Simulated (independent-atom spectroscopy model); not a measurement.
Angle-resolved photoemission from 0.36 nm Bi₂Se₃ on SrTiO₃

Calculated: angle-resolved photoelectron peak ratio of a uniform film on a substrate, with effective attenuation lengths from TPP-2M inelastic mean free paths (nominal band gaps) corrected for elastic scattering by the single-scattering albedo, Dirac-Hartree-Slater cross sections, magic-angle geometry in the dipole approximation. Angles are from the surface normal. Film Bi₂Se₃ (6.29 g/cm³) on SrTiO₃ (5.12 g/cm³), photon energy 1486.7 eV, peaks Bi 4f7/2 (film) and O 1s (substrate).

Attenuation lengths: 2.32 nm for the film peak in the film, 1.78 nm for the substrate peak in the film and 1.58 nm in the substrate.

The ratio is R = R∞·[1 − exp(−d/(L_f cos θ))]/exp(−d/(L_s cos θ)), with L_f and L_s the first two lengths and R∞ = 1.588 the ratio of the bulk signals, which holds the third.

```tsv
emission angle (°)	film/substrate ratio
0	0.279
10	0.284
20	0.300
30	0.329
40	0.379
45	0.416
50	0.466
55	0.535
```
